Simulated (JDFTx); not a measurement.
surface: Ga2Cu(001), Ga outermost, slab composition Ga4Cu2
bulk: Ga2Cu, P4/mmm, lattice of mp-11359 (not re-optimised)
slab: 6 atoms in 6 planes, 1x1, 9.6 Å between the outermost planes
in-plane cell: 2.799 × 2.799 Å, 7.84 Å²
cell height: 25.1 Å
sampling: 8×8×1 k mesh, Fermi smearing 0.01 Ha, no spin polarisation

Whether this polymorph is the ambient one wasn't checked.

Profiles through the double layer of this slab, charged, in CANDLE, water, 1 M NaF; PBE, GBRV ultrasoft potentials, plane waves to 20/100 Ha, JDFTx (a modified build). z is the height above the outermost atoms, φ the plane-averaged electrostatic potential energy of an electron (zero in the bulk liquid), ρ_b the bound charge of solvent and ions, s the cavity shape function (0 in the solid, 1 in the liquid).

| z (Å) | n (e/Å³) | s | φ (eV) | ρ_b (10⁻³ e/Å³) |
|---|---|---|---|---|
| 1.02 | 0.1026 | 0.00 | -2.827 | -0.06 |
| 1.48 | 0.0319 | 0.00 | -1.245 | -2.54 |
| 1.95 | 0.0090 | 0.01 | -0.279 | -9.16 |
| 2.41 | 0.0024 | 0.12 | -0.079 | -1.79 |
| 2.88 | 0.0006 | 0.40 | -0.050 | 0.23 |
| 3.34 | 0.0002 | 0.70 | -0.039 | 0.07 |
| 3.81 | 0.0000 | 0.93 | -0.032 | 0.01 |
| 4.27 | 0.0000 | 1.00 | -0.028 | 0.00 |
| 4.73 | 0.0000 | 1.00 | -0.024 | -0.01 |
| 5.20 | 0.0000 | 1.00 | -0.020 | -0.01 |
| 5.66 | 0.0000 | 1.00 | -0.017 | -0.01 |
| 6.13 | 0.0000 | 1.00 | -0.015 | -0.01 |
| 6.59 | 0.0000 | 1.00 | -0.013 | -0.01 |
| 7.06 | 0.0000 | 1.00 | -0.011 | -0.01 |
| 7.52 | 0.0000 | 1.00 | -0.009 | -0.01 |

Task: Is the electrode positively or negatively charged, and roughly by how much?

Result: Positively: σ = 9.9 μC/cm² per face. The liquid's bound charge is of the opposite sign overall, and far from the surface φ decays with the screening length (3.0 Å).
